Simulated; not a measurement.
GaN (rock salt)

```
GaN
1.0
    0.00000     2.10973     2.10973
    2.10973     0.00000     2.10973
    2.10973     2.10973     0.00000
Ga N
1 1
Cartesian
  0.00000   0.00000   0.00000
  2.10973   2.10973   2.10973
```

E(V) scan at fixed shape, V₀ the volume above. Symmetry pins the atoms to their sites.

Calculation: PBEsol (plane waves to 420 eV, PAW, scalar-relativistic). k mesh 13×13×13 (Γ-centred), Fermi-Dirac smearing 0.05 eV. Energies are smeared free energies. Stress and pressure are positive under compression. GaN was relaxed with its symmetry unable to fall. This is one of several known forms of GaN; the measured ambient cells at hand have space group No. 186 or 216. The zero of ΔE is the relaxed starting cell.

| V (Å³/atom) | ΔE (meV/atom) |
|---|---|
| 8.827 | 27.5 |
| 8.968 | 15.0 |
| 9.109 | withheld |
| 9.250 | 1.6 |
| 9.390 | 0.0 |
| 9.531 | 1.5 |
| 9.672 | 5.8 |
| 9.813 | 12.6 |
| 9.954 | 21.9 |

Fit a third-order Birch-Murnaghan form (E₀, V₀, B₀, B₀′ free) to the given rows and predict ΔE at V = 9.109.

Least squares on the 8 given rows: ΔE = E₀ + (9V₀B₀/16)·y²·[2 + (B₀′ − 4)y], y = (V₀/V)^(2/3) − 1, with V₀ = 9.391 Å³/atom, B₀ = 231.5 GPa (160.2 GPa = 1 eV/Å³; the term in eV is multiplied by 1000), B₀′ = 4.66, E₀ = 0.02 meV/atom; root-mean-square residual 0.03 meV/atom. At 9.109 the fit gives 6.5 meV/atom; the calculation gives 6.5 meV/atom, the same to the digits shown. For the pressure the fit gives 7.6 GPa against the computed 7.6 GPa.

(A scan under strain: stresses follow from slopes of the energy per volume, elastic moduli from its curvatures.)
